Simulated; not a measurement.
Nb2O5:
```
CELL_PARAMETERS angstrom
      6.39280     2.44336     0.00000
     -6.39280     2.44336     0.00000
     -1.37768     0.00000     5.37896
ATOMIC_POSITIONS crystal
  Nb 0.10079 0.38205 0.24566
  Nb 0.89921 0.61795 0.75434
  Nb 0.38205 0.10079 0.25434
  Nb 0.61795 0.89921 0.74566
  O  0.13524 0.72397 0.12798
  O  0.86476 0.27603 0.87202
  O  0.72397 0.13524 0.37202
  O  0.27603 0.86476 0.62798
  O  0.89421 0.89421 0.75000
  O  0.10579 0.10579 0.25000
  O  0.55862 0.33725 0.97653
  O  0.44138 0.66275 0.02347
  O  0.33725 0.55862 0.52347
  O  0.66275 0.44138 0.47653
```

Relaxed with PBEsol. Independent-particle spectrum: no excitons, no local fields, no scissors shift; 0.1 eV broadening; ε₁ of the summed bands alone.

Q: Tabulate the dielectric function from DFT-PBEsol with PAW potentials.

A: 

| E (eV) | ε₁ xx | ε₂ xx | ε₁ yy | ε₂ yy | ε₁ zz | ε₂ zz |
|---|---|---|---|---|---|---|
| 0.0 | 6.71 | 0.00 | 6.52 | 0.00 | 6.43 | 0.00 |
| 0.4 | 6.75 | 0.00 | 6.55 | 0.00 | 6.46 | 0.00 |
| 0.8 | 6.86 | 0.00 | 6.64 | 0.00 | 6.55 | 0.00 |
| 1.2 | 7.06 | 0.00 | 6.82 | 0.00 | 6.71 | 0.00 |
| 1.6 | 7.39 | 0.00 | 7.08 | 0.00 | 6.96 | 0.00 |
| 2.0 | 7.91 | 0.00 | 7.49 | 0.00 | 7.34 | 0.00 |
| 2.4 | 8.79 | 0.00 | 8.15 | 0.00 | 7.95 | 0.00 |
| 2.8 | 10.83 | 0.01 | 9.47 | 0.32 | 9.11 | 0.00 |
| 3.2 | 13.17 | 6.38 | 11.30 | 1.42 | 11.03 | 2.04 |
| 3.6 | 9.12 | 7.35 | 12.69 | 3.81 | 11.42 | 4.48 |
| 4.0 | 9.30 | 8.08 | 12.10 | 9.35 | 11.27 | 7.52 |
| 4.4 | 5.43 | 9.82 | 7.85 | 12.18 | 7.44 | 9.05 |
| 4.8 | 3.15 | 8.12 | 3.42 | 10.19 | 4.96 | 9.70 |
| 5.2 | 2.09 | 7.55 | 2.38 | 10.13 | 3.47 | 7.98 |
| 5.6 | 1.38 | 6.97 | -0.16 | 8.38 | 1.90 | 8.47 |
| 6.0 | 0.10 | 5.39 | -1.24 | 5.56 | 0.40 | 6.39 |
| 6.4 | 0.50 | 3.80 | -0.27 | 4.19 | 0.17 | 4.74 |
| 6.8 | 1.60 | 3.29 | 0.11 | 3.38 | 0.80 | 3.74 |
| 7.2 | 2.21 | 3.26 | 1.02 | 2.51 | 1.82 | 3.15 |
| 7.6 | 2.77 | 4.57 | 2.48 | 2.32 | 2.65 | 3.49 |
| 8.0 | 3.45 | 5.26 | 3.01 | 4.13 | 3.52 | 4.62 |
| 8.4 | 0.26 | 6.40 | 1.74 | 4.94 | 1.52 | 5.72 |
| 8.8 | -0.47 | 4.44 | 1.26 | 4.93 | 1.35 | 5.56 |
| 9.2 | -0.09 | 3.95 | 0.40 | 5.30 | 0.36 | 6.28 |
| 9.6 | -0.29 | 3.83 | -0.47 | 4.62 | -0.90 | 5.18 |
| 10.0 | -0.38 | 3.51 | -0.71 | 3.76 | -1.18 | 4.35 |
| 10.4 | -0.71 | 2.85 | -1.00 | 3.17 | -1.40 | 3.37 |
| 10.8 | -0.56 | 2.44 | -0.79 | 2.43 | -1.35 | 2.71 |
| 11.2 | -0.41 | 2.29 | -0.45 | 2.14 | -0.90 | 2.13 |
| 11.6 | -0.14 | 1.97 | -0.23 | 2.00 | -0.50 | 1.98 |
| 12.0 | -0.04 | 1.74 | -0.21 | 1.90 | -0.52 | 1.87 |

Q: From ε at 3.3 eV (xx: 11.43 + 7.48i), find n, k, the normal reflectivity and the absorption coefficient.

A: n = 3.54, k = 1.056, R = 35 %, α = 2kE/ħc = 350000 cm⁻¹.

With all bands, ε∞ without local fields is 6.94 (xx), 6.75 (yy), 6.65 (zz). DFPT, with local fields, gives 6.75 (xx), 6.13 (yy), 5.94 (zz).

Space group C2/c. The workflow started from a Materials Project entry (that database holds measured and hypothetical structures alike); the Crystallography Open Database files this formula in space group No. 15, but the cells were not matched. Whether it is the stable phase at ambient conditions was not checked. Symmetry was held in the PBEsol relaxation; phonons on a q-mesh show no instability. No spin polarisation was allowed. Spin–orbit coupling is left out wherever it is not named.

Potentials: the earlier of the program's two PAW sets. The files were generated under PBE; for other functionals the program regenerates the frozen cores, and for LDA and PBEsol the local potential too.
